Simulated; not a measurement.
An input and the part of its output that reports the observables at the nuclei.

The cell is a COD entry, relaxed with PBE at fixed cell and then changed (volume scaled by 1.06, ions relaxed).

```yaml
crystal:
  lattice:
    - [2.0034991701, 1.1567207852, 9.3219772584]
    - [-2.0034991701, 1.1567207852, 9.3219772584]
    - [0.0, -2.3134415704, 9.3219772584]
  atoms:
    - { symbol: Bi, position: [0.5973248577, 0.5973248577, 0.5973248577] }
    - { symbol: Bi, position: [0.4026751423, 0.4026751423, 0.4026751423] }
    - { symbol: Se, position: [0.7954369594, 0.7954369594, 0.7954369594] }
    - { symbol: Se, position: [0.2045630406, 0.2045630406, 0.2045630406] }
    - { symbol: Se, position: [0.0, 0.0, 0.0] }
kpoints:
  mp_grid: { grid: [14, 14, 14] }
scf:
  occupations: { method: fermi_dirac, width: 0.05 }
hamiltonian:
  xc: pbe
  pseudopotentials: { kind: paw }
output:
  forces: true
  stress: true
  populations: true
  efg: { quadrupole_moments_barn: { Bi: -0.516 }, contact_densities: true }
relax:
  f_tol: 0.02
  max_steps: 60
```

```sh
dft run input.yaml --threads 1 --pin off --max-ram 3072MiB --backend cpu --events-out ev --progress --plain --runs-dir out
```

The run relaxes the ions first, and the block belongs to the relaxed positions.

Of the output, the block on the nuclei alone is shown; the set-up, the SCF iterations, energies, forces and stress are cut. One atom of each set with nearly equal values is shown.

```
--- PAW observables at the nuclei: V_zz in 10²¹ V/m², potentials from the cell's mean, atoms counted from 1 ---
  atom   1  Bi V_zz =    +1.787794   η = 0.0000   by run symmetry: allowed   C_q = -22.3060 MHz
            electrostatic potential = -17829.913457 V   contact ρ = 17906676.774835 e/Å³
  atom   3  Se V_zz =    +2.656129   η = 0.0000   by run symmetry: allowed
            electrostatic potential = -4713.666223 V   contact ρ = 262896.797396 e/Å³
  atom   5  Se V_zz =    +9.094679   η = 0.0000   by run symmetry: allowed
            electrostatic potential = -4713.798004 V   contact ρ = 262887.698749 e/Å³
```

The relaxation (4 steps) took 2.8 min of wall time (2.8 min of CPU time) and 1.6 GiB at its peak, on 1 thread of Intel Xeon 6975P-C (Granite Rapids) (x86_64; 16 cores open to the job, memory cap 3.0 GiB, no GPU), a shared host with a load of 0.5 a core.

With no gap above 0.1 eV, as in a metal, the gradients can converge slowly in k. Spin–orbit coupling is left out, which by the program's warning shifts gradients at and beside heavy atoms such as Bi by some per cent, and by up to a factor of two. Semilocal functionals make gaps too small and can close them, so the real compound need not be a metal. At this changed cell the PBE pressure is 7 GPa.
